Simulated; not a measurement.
## antiAuCu3-structured Th₃Ir

Level of theory: DFT, PBEsol, scalar-relativistic, no spin polarisation; plane waves to 420 eV with PAW datasets, Γ-centred 8×8×8 mesh, 0.05 eV Gaussian smearing. The datasets are the program's generated set soft_2.

```
CELL_PARAMETERS angstrom
4.67770 0.00000 0.00000
0.00000 4.67770 0.00000
0.00000 0.00000 4.67770
ATOMIC_POSITIONS crystal
Th 0.00000 0.50000 0.50000
Th 0.50000 0.50000 0.00000
Th 0.50000 0.00000 0.50000
Ir 0.00000 0.00000 0.00000
```

This is a trial structure made by placing the elements on a prototype's sites, so it needn't be the stable form.

The cell above was scaled in volume, its shape and atoms being fixed by the lattice's symmetry. Energies are counted from the cell above.

The cell is relaxed to zero pressure at this level.

```csv
V (Å³/atom),ΔE (meV/atom),P (GPa)
24.56,12.6,4.2
25.08,3.0,2.0
25.59,0.0,0.0
26.10,3.0,-1.8
26.61,11.5,-3.5
```

(1) What do the points give for the equilibrium volume, the bulk modulus and its pressure derivative (third-order Birch–Murnaghan)?

Answer:

(1) V0 = 25.58 Å³/atom, B0 = 94 GPa, B0′ = 3.9.

B0·V0 = 94.3 GPa × 25.58 Å³ = 15.05 eV/atom sets the scale: near the minimum ΔE ≈ ½ B0 V0 x², with x = V/V0 − 1, and a pressure of 0.9 GPa squeezes the volume by about 1 %. At the ends of the curve: x = −4.0 % predicts 11.8 meV/atom and the run gives 12.6; x = +4.0 % predicts 12.3 meV/atom and the run gives 11.5. The curve is steeper than the parabola on the compressed side and flatter on the expanded side: the bulk modulus rises with pressure.

Scalar-relativistic only: spin–orbit splittings of the heavy atoms' levels are missing. A displaced or strained copy of the relaxed cell lay 2.2 meV/atom lower, so the structure isn't a true minimum at this level, unless the mesh, which matters in a metal, makes it so.

Run times: 6 of the runs behind this (PBEsol single point; inputs of 4 atoms) needed 1.8 to 7.1 s of wall time each (median 1.9 s), on 4 threads (processor not recorded). The program was a development build.
